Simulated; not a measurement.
Data:

CoPtO2:
```
CoPtO2
1.0
    1.42679     0.82376     5.96684
   -1.42679     0.82376     5.96684
    0.00000    -1.64751     5.96684
Co Pt O
1 1 2
Direct
  0.50000   0.50000   0.50000
  0.00000   0.00000   0.00000
  0.88765   0.88765   0.88765
  0.11235   0.11235   0.11235
```

This is the PBE-relaxed structure.

Question: All from PBE (plane waves, PAW), unless another level is named. Predict the electronic character.

Answer: metallic (no gap).

Question: Next, the formation energy from the elements (no fitted shifts)?

Answer: -0.82 eV/atom.

Question: Give the density of states at the Fermi level.

Answer: 0.12 states/eV per atom (mean over ±0.08 eV).

Space group R-3m. The cell was relaxed with PBE under the symmetry of its start. No spin polarisation was allowed. No Hubbard U is applied. Without spin polarisation and U, an open-shell compound can come out a false metal. The references are the lowest solids computed at this level, not always the standard phases (solids in place of the gases). Scalar-relativistic: spin–orbit coupling is off unless named, which matters more the heavier the elements.

Potentials: the later of the program's two PAW sets.
